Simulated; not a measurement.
SiS2:
```
CELL_PARAMETERS angstrom
     -3.19617     5.55626     2.79629
      3.19617    -5.55626     2.79629
      3.19617     5.55626    -2.79629
ATOMIC_POSITIONS crystal
  Si 0.75000 0.75000 0.00000
  Si 0.25000 0.25000 0.00000
  S  0.89630 0.81918 0.71548
  S  0.10370 0.18082 0.28452
  S  0.60370 0.31918 0.92289
  S  0.39630 0.68082 0.07711
```

Relaxed with PBE. Special points in fractions of this cell's reciprocal vectors: Γ (0.000, 0.000, 0.000); X (0.500, -0.500, 0.500); F0 (0.333, -0.333, 0.667); Σ0 (-0.333, 0.333, 0.333); Λ0 (0.313, 0.313, -0.313); G0 (0.687, -0.313, 0.313); R (0.000, 0.500, 0.000); W (0.250, 0.250, 0.250); S (0.500, 0.000, 0.000); T (0.000, 0.000, 0.500).

List the band energies nearest the valence-band maximum at these points for DFT-PBE with PAW potentials.

In eV from the valence-band maximum; about four levels below and three above (degenerate sets whole), none deeper than 8.9 eV; points with the same levels are listed once.

```json
[
 {"k": "Γ", "below": "-1.61 -1.08 -1.04 -0.12", "above": "3.89 3.99 4.18"},
 {"k": "X", "below": "-1.71 -1.63 -1.29 -0.06", "above": "3.39 4.40 4.80"},
 {"k": "F0", "below": "-1.72 -1.50 -1.20 -0.01", "above": "3.68 4.32 4.89"},
 {"k": "Λ0", "below": "-1.25 -0.82 -0.81 -0.65", "above": "3.12 3.64 4.67"},
 {"k": "R", "below": "-0.79 -0.79 -0.74 -0.74", "above": "3.40 3.40 4.72 4.72"},
 {"k": "W", "below": "-0.79 -0.79 -0.75 -0.75", "above": "3.40 3.40 4.67 4.67"},
 {"k": "S", "below": "-0.96 -0.96 -0.68 -0.68", "above": "3.39 3.39 4.84 4.84"},
 {"k": "T", "below": "-1.65 -1.39 -1.16 0.00", "above": "3.90 4.62 4.67"}
]
```

Space group Ibam. The PBE relaxation kept the symmetry of its start. The volume lies over 15 % above that of the usual cell of this phase: another minimum, or an error of the functional. A crystal of weakly bound chains computed without a dispersion correction: the cell and the soft elastic constants depend strongly on that.

Potentials: the earlier of the program's two PAW sets.
